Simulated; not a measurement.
TaAl (CsCl type), relaxed and computed with several functionals (plane waves, PAW).

```csv
functional,a (Å),ΔH_f (eV/atom),B₀ by P(V) fit (GPa)
PBEsol,…,…,…
r²SCAN,3.208,0.07,163
PBE,3.225,0.09,151
```

Task: Fill in the missing entries.

Result: 
- PBEsol, a (Å): 3.196
- PBEsol, ΔH_f (eV/atom): 0.10
- PBEsol, B₀ by P(V) fit (GPa): 161

Typed or built starts, not in the databases checked: TaAl, CsCl type. Unstable at this level: TaAl, CsCl type with PBEsol; TaAl, CsCl type with r²SCAN. All cells were relaxed under the symmetry of their starts (and spin orders); stability against distortions was not tested throughout. Named crystals with no word on spin ran without spin polarisation. Spin–orbit coupling is left out wherever it is not named.

Potentials: the earlier of the program's two PAW sets. The files were generated under PBE; for other functionals the program regenerates the frozen cores, and for LDA and PBEsol the local potential too.

The program is a plane-wave DFT code.

Formation energies count from the lowest solids of the elements computed at the same level, not from gases.
